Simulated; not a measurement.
Property card for CoW

CoW:
```
CoW
1.0
    0.00000     2.43810     2.43810
    2.43810     0.00000     2.43810
    2.43810     2.43810     0.00000
Co W
1 1
Direct
  0.00000   0.00000   0.00000
  0.50000   0.50000   0.50000
```

Space group Fm-3m (No. 225), rock salt; conventional cell a = b = c = 4.8762 Å, α = β = γ = 90.00°.

Method: DFT-PBE with PAW potentials. Geometry: relaxed at this level of theory. Other levels are named where they apply.

**Cell and energy**

- Volume per atom: 14.49 Å³
- Density: 13.91 g/cm³
- Formation energy from the elements (no fitted shifts): 0.84 eV/atom

**Electronic structure**

- Electronic character = metallic (no gap)
- Density of states at the Fermi level = 1.6 states/eV per atom (mean over ±0.08 eV)
- Gap with spin–orbit coupling = none (metallic)

**Magnetism**

Magnetic order: non-magnetic (starting moments vanished)

**Mechanics**

* **Bulk modulus (Birch–Murnaghan fit)**: 2340 kbar
* **Pressure derivative B′**: 4.4

The start of the workflow was typed in or built on a structure type; neither database checked (COD, Materials Project) lists it. Whether it is the stable phase at ambient conditions was not checked. The PBE relaxation kept the symmetry of its start; whether a distortion lowers the energy is not shown. The workflow began spin-polarised and lost its moments. Its formation energy is positive at this level, so the cell may be metastable or incomplete. The references are the lowest solids computed at this level, not always the standard phases. Scalar-relativistic: spin–orbit coupling is off unless named, which matters more the heavier the elements.

Potentials: the earlier of the program's two PAW sets.
